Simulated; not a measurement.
Task: Monolayer ZrAs4Ge2 (MA2Z4 (octahedral core, outer Z over the far inner Z)-type, P-3m1 in the vacuum cell, 7 atoms) is relaxed with r²SCAN+D4 in a plane-wave PAW code. What in-plane lattice and thickness result?

Result: a = 3.827 Å; 10.02 Å between the outermost nuclei.

Electronic character: metallic. Work function: 4.69 eV. Gap with spin–orbit coupling: none. Bader charges: As -1.06 to -0.33, Ge +0.51, Zr +1.75 e.

The layer was typed in or built on a layer type; whether it exists free-standing was not checked. The cell was relaxed with r²SCAN+D4 under the symmetry of its start; its stability against distortions is not shown here. The run is not spin-polarised. Scalar-relativistic: spin–orbit coupling is off unless named, which matters more the heavier the elements.

Potentials: the later of the program's two PAW sets.
